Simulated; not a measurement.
Q: Each is relaxed and computed with DFT-PBEsol with PAW potentials. Which is the only metal?
(A) BeSnN2, R-3m (Sn on 3b, Be on 3a, N on 6c)
(B) SiGe, R-3m (Ge on 3a, Si on 3b)
(C) SiGeC2, P-4m2 (Si on 1a, C on 2g, Ge on 1c)
(D) YSiNO2, P4/mmm (Y on 1b, Si on 1c, N on 1d, O on 2f)

A: B, SiGe, R-3m (Ge on 3a, Si on 3b). SiGe: metal; SiGeC2: gap 1.38 eV (indirect); BeSnN2: gap 1.32 eV (indirect); YSiNO2: gap 1.51 eV (indirect). Typed or built starts, not in the databases checked: SiGe, R-3m (Ge on 3a, Si on 3b); SiGeC2, P-4m2 (Si on 1a, C on 2g, Ge on 1c); BeSnN2, R-3m (Sn on 3b, Be on 3a, N on 6c); YSiNO2, P4/mmm (Y on 1b, Si on 1c, N on 1d, O on 2f). Unstable at this level: SiGe, R-3m (Ge on 3a, Si on 3b); YSiNO2, P4/mmm (Y on 1b, Si on 1c, N on 1d, O on 2f). All cells were relaxed under the symmetry of their starts (and spin orders); stability against distortions was not tested throughout. Rows with no word on spin ran without spin polarisation. Scalar-relativistic: spin–orbit coupling is off unless named, which matters more the heavier the elements.

Potentials: the earlier of the program's two PAW sets. The files were generated under PBE; for other functionals the program regenerates the frozen cores, and for LDA and PBEsol the local potential too.
